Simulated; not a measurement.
Here is the system:

ScAg:
```
CELL_PARAMETERS angstrom
      3.41516     0.00000     0.00000
      0.00000     3.41516     0.00000
      0.00000     0.00000     3.41516
ATOMIC_POSITIONS crystal
  Sc 0.50000 0.50000 0.50000
  Ag 0.00000 0.00000 0.00000
```

This is the r²SCAN-relaxed structure.

Q: All from plane-wave PAW r²SCAN, unless another level is named. Predict the density of states at the Fermi level.

A: 0.67 states/eV per atom (mean over ±0.08 eV).

Q: And the formation energy from the elements (no fitted shifts)?

A: -0.29 eV/atom.

Space group Pm-3m (CsCl type). The first step of the workflow began from a Materials Project structure, measured or hypothetical; the Crystallography Open Database files this formula in space group No. 221, but the cells were not matched. Whether it is the stable phase at ambient conditions was not checked. Symmetry was held in the r²SCAN relaxation; whether a distortion lowers the energy is not shown. The run is not spin-polarised. The references are the lowest solids computed at this level, not always the standard phases. Spin–orbit coupling is left out wherever it is not named.

Potentials: the later of the program's two PAW sets.
